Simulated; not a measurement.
Method: DFT PBEsol, scalar-relativistic, plane waves, PAW.

Plane waves to 420 eV, a k mesh through Γ of 12×12×6 on the computed 4-atom cell and Gaussian smearing (0.10 eV); no spin polarisation.

Structure with the computed forces (eV/Å) in the last three columns:

```xyz
4
Lattice="3.4440 0.0000 0.0000 0.0000 3.4440 0.0000 0.0000 0.0000 6.6508" Properties=species:S:1:pos:R:3:forces:R:3 pbc="T T T" pressure_GPa=-7.71
Hg    0.0000    0.0000    0.0000    0.0000    0.0000    0.0000
Si    1.7220    1.7220    1.5732    0.0000    0.0000    0.8380
Si    1.7220    1.7220    5.0776    0.0000    0.0000   -0.8380
Si    0.0000    0.0000    3.3254    0.0000    0.0000    0.0000
```

Stress tensor (GPa, compression positive):

```
-7.05  0.00  0.00
 0.00 -7.05  0.00
 0.00  0.00 -9.04
```

Spin–orbit coupling is left out, which can shift energies with elements as heavy as these.

Time and hardware: the PBEsol single point behind this (4 atoms in its input) took 6.6 s of wall time on one thread (processor not recorded). The program was a development build.
